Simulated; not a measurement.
Consider the following.

GeSe:
```
GeSe
1.0
    8.39165     0.00000     0.00000
    0.00000     3.79743     0.00000
    0.00000     0.00000     5.94371
Ge Se
4 4
Direct
  0.50887   0.25000   0.76425
  0.00887   0.25000   0.73575
  0.49113   0.75000   0.23575
  0.99113   0.75000   0.26425
  0.82578   0.25000   0.09211
  0.32578   0.25000   0.40789
  0.17422   0.75000   0.90789
  0.67422   0.75000   0.59211
```

This is the HSE06-relaxed structure. Cartesian axes are those of the cell as given.

All from HSE06 (plane waves, PAW), unless another level is named. Give the smallest direct gap on the standard path.

1.27 eV.

What about the band gap?

0.70 eV (indirect).

What about the conduction-band minimum?

on the Γ–Z line, 72 % of the way from Γ (k = 0.000, 0.000, 0.362 in fractions of the reciprocal vectors) (2 equivalent valleys).

And the valence-band maximum?

at Γ.

Space group Pnma. Symmetry was held in the HSE06 relaxation. The volume moved by 45 % from the start of the relaxation. The hybrid was solved on a coarse mesh, the path and, where they were found, the r²SCAN edge points; its band edges are the extreme levels among these. Spin–orbit coupling is left out wherever it is not named.

Potentials: the later of the program's two PAW sets.
